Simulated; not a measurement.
The relaxed structure here is a generated cell of ZrIr: the first start was made by placing the elements on the sites of a structure type, and the end was not matched to a known phase here, so it may be hypothetical.

A relaxed structure of ZrIr. All values below come from PBEsol (plane waves to 420 eV, PAW, scalar-relativistic).

```cif
data_Ir6Zr6
_chemical_formula_sum 'Ir6 Zr6'
_space_group_name_H-M_alt 'P 1'
_space_group_IT_number 1
_cell_length_a 4.48431
_cell_length_b 4.48431
_cell_length_c 13.70960
_cell_angle_alpha 90.000
_cell_angle_beta 90.000
_cell_angle_gamma 120.000
loop_
_space_group_symop_operation_xyz
  'x, y, z'
loop_
_atom_site_label
_atom_site_type_symbol
_atom_site_fract_x
_atom_site_fract_y
_atom_site_fract_z
_atom_site_occupancy
Ir1 Ir 0.00000 0.00000 0.91035 1
Ir2 Ir 0.00000 0.00000 0.41035 1
Ir3 Ir 0.33333 0.66667 0.17000 1
Ir4 Ir 0.66667 0.33333 0.67000 1
Ir5 Ir 0.33333 0.66667 0.78277 1
Ir6 Ir 0.66667 0.33333 0.28277 1
Zr1 Zr 0.00000 0.00000 0.17063 1
Zr2 Zr 0.00000 0.00000 0.67063 1
Zr3 Zr 0.33333 0.66667 0.35242 1
Zr4 Zr 0.66667 0.33333 0.85242 1
Zr5 Zr 0.33333 0.66667 0.99012 1
Zr6 Zr 0.66667 0.33333 0.49012 1
```

Question: Find the space group and the Wyckoff positions (tolerance 0.01 Å).

Answer: Space group P6₃mc (No. 186); a = b = 4.484 Å, c = 13.710 Å, α = β = 90.00°, γ = 120.00°

```json
[
 {"atom": "Ir", "site": "2a", "symmetry": "3m.", "x": "0.0000", "y": "0.0000", "z": "0.4104"},
 {"atom": "Ir", "site": "2b", "symmetry": "3m.", "x": "0.3333", "y": "0.6667", "z": "0.1700"},
 {"atom": "Ir", "site": "2b", "symmetry": "3m.", "x": "0.6667", "y": "0.3333", "z": "0.2828"},
 {"atom": "Zr", "site": "2a", "symmetry": "3m.", "x": "0.0000", "y": "0.0000", "z": "0.1706"},
 {"atom": "Zr", "site": "2b", "symmetry": "3m.", "x": "0.3333", "y": "0.6667", "z": "0.3524"},
 {"atom": "Zr", "site": "2b", "symmetry": "3m.", "x": "0.6667", "y": "0.3333", "z": "0.4901"}
]
```

Question: Give the shortest distances between elements (the closest pairs, up to four, under 3.6 Å).

Answer: Ir–Zr 2.47 Å; Ir–Ir 3.02 Å; Zr–Zr 3.20 Å.

```json
{
  "volume_per_atom": "19.90 Å³",
  "density": "11.83 g/cm³",
  "band_gap": "no gap (metallic)",
  "Density of states at the Fermi level": "about 0.38 states/eV/atom (0.05 eV Fermi–Dirac broadening, 10×10×3 k-mesh)"
}
```

No spin polarisation in the result.

The run could not lose the symmetry of its start, so the end can be a saddle point.
